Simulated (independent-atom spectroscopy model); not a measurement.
# X-ray fluorescence of CeB₄

Material: CeB₄, density 5.804 g/cm³ (from a DFT-relaxed cell). Calculated with the Sherman equation for a thick sample under monochromatic light: primary fluorescence only, ideal detector. Only a fixed set of main lines is modelled (Kα, Kβ; from Sc Lℓ, Lη, Lα, Lβ1-4,6,15, Lγ1-3; from Gd Mα and Mβ, which are rough), and Siegbahn partners within 80 eV are merged at their weighted mean. Lines under 1 keV or 0.3 % are left out.

Conditions: 20.216 keV photons, incidence 45°, take-off 45° from the surface.

| energy (keV) | assignment | relative intensity | depth (μm) |
| --- | --- | --- | --- |
| 4.289 | Ce Lℓ | 3.0 | 3.6 |
| 4.730 | Ce Lη | 1.6 | 4.5 |
| 4.838 | Ce Lα1,2 | 100.0 | 4.8 |
| 5.263 | Ce Lβ1 | 72.0 | 5.8 |
| 5.276 | Ce Lβ4 | 16.9 | 5.8 |
| 5.363 | Ce Lβ3 | 26.6 | 6.0 |
| 5.434 | Ce Lβ6 | 1.2 | 6.2 |
| 5.613 | Ce Lβ2,15 | 22.6 | 6.7 |
| 6.054 | Ce Lγ1 | 6.4 | 3.1 |
| 6.335 | Ce Lγ2,3 | 4.4 | 2.6 |

The depth is the 1/e sampling depth of each line in this geometry.

No peak is listed for B: its lines are not excited, lie outside the range or fall under the cut.
